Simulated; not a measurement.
**CdTe, first-principles data**

CdTe:
```yaml
crystal:
  lattice:
    - [-2.09500, 2.09500, 2.97083]
    - [2.09500, -2.09500, 2.97083]
    - [2.09500, 2.09500, -2.97083]
  atoms:
    - { symbol: Cd, position: [0.00000, 0.00000, 0.00000] }
    - { symbol: Te, position: [0.50000, 0.50000, 0.00000] }
```

Space group I4/mmm (No. 139), nearly rock salt; conventional cell a = b = 4.190 Å, c = 5.942 Å, α = β = γ = 90.00°.

Method: LDA in a plane-wave PAW code. Geometry: relaxed at this level of theory. Other levels are named where they apply.

**Cell and energy**

```json
{
 "volume_per_atom": "26.08 Å³",
 "density": "7.64 g/cm³",
 "Formation energy from the elements (no fitted shifts)": "-0.25 eV/atom"
}
```

**Electronic structure**

```json
{
 "electronic_character": "metallic (no gap)",
 "Density of states at the Fermi level": "0.59 states/eV per atom (mean over ±0.08 eV)"
}
```

**Mechanics**

```json
{
 "Bulk modulus (Birch–Murnaghan fit)": "62.2 GPa",
 "Pressure derivative B′": "4.9",
 "Elastic constants (relaxed ions, GPa)": "C11 = 94.0, C12 = 57.0, C13 = 36.8, C33 = 111, C44 = 18.5, C66 = 38.6",
 "mechanical_stability": "stable (all eigenvalues of C positive)",
 "hill_bulk_and_shear_moduli": "62.2 and 24.8 GPa",
 "Young's modulus": "65.7 GPa",
 "Poisson's ratio": "0.32",
 "debye_temperature_from_the_elastic_constants": "203 K"
}
```

**Phonons**

```json
{
  "highest_zone_centre_frequency": "92 cm⁻¹",
  "zone_centre_stability": "no imaginary mode at Γ"
}
```

The start of the workflow was typed in or built on a structure type; the Crystallography Open Database files this formula in space group No. 225, but the cells were not matched. It is not the phase usual at ambient conditions (space group No. 216). The cell lies within 0.08 Å of space group Fm-3m (rock salt), so the lower symmetry may be a remainder of the relaxation. The cell was relaxed with LDA under the symmetry of its start. The volume moved by -19 % from the start of the relaxation. As this level gives no gap, shear constants depend on the k-mesh and smearing (Fermi–Dirac, 0.1 eV here). As this level gives no gap, phonon frequencies hold no LO–TO term and depend on the k-mesh and smearing (Fermi–Dirac, 0.1 eV here). The references are the lowest solids computed at this level, not always the standard phases. Scalar-relativistic: spin–orbit coupling is off unless named, which matters more the heavier the elements.

Potentials: the later of the program's two PAW sets.
